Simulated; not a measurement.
Settings compared: CaZn2In2

The command:

```bash
dft run input.yaml --threads 1 --pin off --max-ram 2560MiB --backend cpu --events-out ev --progress --plain --runs-dir out
```

input.yaml:

```yaml
crystal:
  lattice:
    - [4.33751804, -0.04381112, 0.00677493]
    - [-2.20669978, 3.77469407, -0.0078792]
    - [0.01138678, -0.00871655, 7.34014646]
  atoms:
    - { symbol: Zn, position: [0.36581, 0.682999, 0.645059] }
    - { symbol: Zn, position: [0.683572, 0.33653, 0.297418] }
    - { symbol: Ca, position: [0.996269, 0.956123, 0.982925] }
    - { symbol: In, position: [0.280557, 0.553039, 0.260889] }
    - { symbol: In, position: [0.748323, 0.359326, 0.763114] }
kpoints:
  mp_grid: { grid: [5, 5, 3], shift: [0.5, 0.5, 0.5] }
magnetization:
  spin_polarized: false
scf:
  occupations: { method: gaussian, width: 0.0562 }
hamiltonian:
  pseudopotentials: { kind: paw }
  xc: lda
basis:
  ecutwfc: 420
output:
  forces: true
  stress: true
  eigenvalues: true
```

Origin of the cell: a known structure type with other elements, at an estimated volume, so it need not be a known compound.

Output of this run (shortened):

```
SCF iter   1: F=—  HF=-19178.384722 eV  Δρ=7.17e-3  dr2=1.25e-1
SCF iter   2: F=—  HF=-19178.369254 eV  Δρ=5.35e-3  dr2=2.56e-2  defer=53
SCF iter   3: F=—  HF=-19178.361966 eV  Δρ=3.45e-3  dr2=1.00e-2  defer=53
SCF iter   4: F=—  HF=-19178.358210 eV  Δρ=1.01e-3  dr2=2.38e-3  defer=53
SCF iter   5: F=—  HF=-19178.357681 eV  Δρ=3.01e-4  dr2=3.46e-4  defer=53
SCF iter   6: F=—  HF=-19178.357627 eV  Δρ=1.02e-4  dr2=2.81e-5  defer=53
SCF iter   7: F=—  HF=-19178.357621 eV  Δρ=5.11e-5  dr2=2.52e-6  defer=53
SCF iter   8: F=—  HF=-19178.357620 eV  Δρ=2.75e-5  dr2=8.17e-7  defer=53
SCF iter   9: F=—  HF=-19178.357620 eV  Δρ=7.03e-6  dr2=1.01e-7  defer=53
SCF iter  10: F=-19178.357620 eV  HF=-19178.357620 eV  Δρ=2.84e-6  dr2=1.19e-8
SCF 1 converged in 10 iterations: F = -19178.357620 eV  dr2 = 1.19e-8
SCF converged after 10 iterations
Free energy (F): -19178.357620 eV
Harris-Foulkes:  -19178.357620 eV  (|F-HF|=5.57e-9)
Internal energy: -19178.351273 eV  (E = F + TS)
E sigma→0 (E₀):  -19178.354446 eV
Entropy (-TS):   -0.006347 eV (-1.269 meV/atom)
Fermi energy:    8.265344 eV
--- Per-component energies (eV) ---
  E_band       = -194.550765
  E_kinetic    = 1032.251943
  E_local      = -6857.933844  (includes V_loc(G=0)·N_el)
  E_nonlocal   = 2030.917891
  E_hartree    = 2766.913469
  E_xc         = -837.749868
  E_vxc        = -484.236023  (∫ρ·V_xc dr)
  E_paw        = -12347.572096  (= ΣΔE_a)
  E_vpaw       = -1449.377977  (= ΣTr[D̂ρ^β])
  E_aug_tail   = -0.000677  (compensation charges beyond the density's cutoff)
  E_ewald      = -4969.144612
  E_core_change = 3.966521  (= ΣΔE_core)
  E_smearing   = -0.006347  (= −TS)
  Σ components = -19178.357620   (vs F -19178.357620, Δ=0.00e0)
--- Forces (eV/Å), atoms counted from 1 ---
  atom   1  Zn     0.907615     0.325502    -0.382301
  atom   2  Zn    -1.186626    -1.655193     0.520270
  atom   3  Ca     0.173698     0.413603     0.898368
  atom   4  In     1.167721     1.958540     0.296262
  atom   5  In    -1.062413    -1.042456    -1.332649
  max |Σ_I F_I| component: 5.11e-5 eV/Å
--- Stress (GPa, compression-positive) ---
       11.480719       1.683092      -1.329199
        1.683092       2.986298       1.010661
       -1.329199       1.010661      -1.918874
  P = ⅓ Tr σ = 4.1827 GPa (41.827 kbar)
```

The same input was run again with these changes:

1. `scf.occupations.width` 0.0562 → 0.005; `scf.algorithm` default → density_mixing
2. `scf.n_extra_bands` default → 16; `crystal.symmetry` default → { detect: false }
3. `scf.algorithm` default → density_mixing
4. `scf.max_iter` default → 5

```tsv
run	end	SCF iterations	P (GPa)	max force component (eV/Å)	moment (μB)	ΔE(σ→0) (meV/atom)
base	converged	10	4.18	1.959	–	0
1	converged	17	4.19	1.945	–	0.21
2	converged	10	4.18	1.959	–	0.00
3	converged	10	4.18	1.959	–	0.00
4	SCF not converged	5	–	–	–	–
```

Energies are compared only where functional, datasets, charge and starting cell are the same.

Caveats of the base run: the k mesh is coarse if the cell is a metal.

The base run ran for 21 s on 1 thread of Intel(R) Xeon(R) Platinum 8488C (Sapphire Rapids), with other jobs on the host, peak memory 0.47 GiB, from the program's own first density.
